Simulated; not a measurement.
Na2O:
```
CELL_PARAMETERS angstrom
      0.00000     2.76130     2.76130
      2.76130     0.00000     2.76130
      2.76130     2.76130     0.00000
ATOMIC_POSITIONS crystal
  Na 0.25000 0.25000 0.25000
  Na 0.75000 0.75000 0.75000
  O  0.00000 0.00000 0.00000
```

This is the PBEsol-relaxed structure.

Question: All from the unnamed program at the PBEsol level (PAW), unless another level is named. Estimate the band gap.

Answer: 1.97 eV (smallest direct gap 1.98 eV).

Question: Give the electron effective mass.

Answer: 0.32 mₑ (isotropic).

Question: And the formation energy from the elements (no fitted shifts)?

Answer: -1.20 eV/atom.

Question: Next, the valence-band maximum?

Answer: on the K–Γ line, 69 % of the way from K.

Question: And the weight of the valence-edge state by species (Voronoi cells)?

Answer: O 91 %, Na 9 %.

Space group Fm-3m (anti-fluorite). The cell was relaxed with PBEsol under the symmetry of its start; of distortions, only those at the zone centre were tested. The references are the lowest solids computed at this level, not always the standard phases (solids in place of the gases).

Potentials: the later of the program's two PAW sets.
